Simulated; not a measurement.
BAs (CsCl type, space group No. 221) at seven volumes, PBEsol (plane waves, PAW), scaled uniformly. One row is withheld.

```tsv
V (Å³/atom)	P (GPa)
11.131	12.96
11.498	?
11.865	3.64
12.231	0.00
12.598	-3.23
12.965	-5.98
13.332	-8.35
```

Fit the shown pressures and predict the withheld one.

P = (3/2)B₀(x^(7/2) − x^(5/2))[1 + (3/4)(B′ − 4)(x − 1)] with x = (V₀/V)^(2/3). Least squares on the six rows gives V₀ = 12.228 Å³/atom, B₀ = 115 GPa, B′ = 3.94. At V = 11.498, x = 1.0419 and P = 7.99 GPa. The run itself gave 8.04 GPa.

Space group Pm-3m (CsCl type). The start of the workflow was typed in or built on a structure type; neither database checked (COD, Materials Project) lists it. It is not the phase usual at ambient conditions (space group No. 216). The PBEsol relaxation kept the symmetry of its start. At this level the phase is dynamically unstable (imaginary phonons). The volume moved by 26 % from the start of the relaxation. Its formation energy is positive at this level, so the cell may be metastable or incomplete.

Potentials: the earlier of the program's two PAW sets. The files were generated under PBE; for other functionals the program regenerates the frozen cores, and for LDA and PBEsol the local potential too.
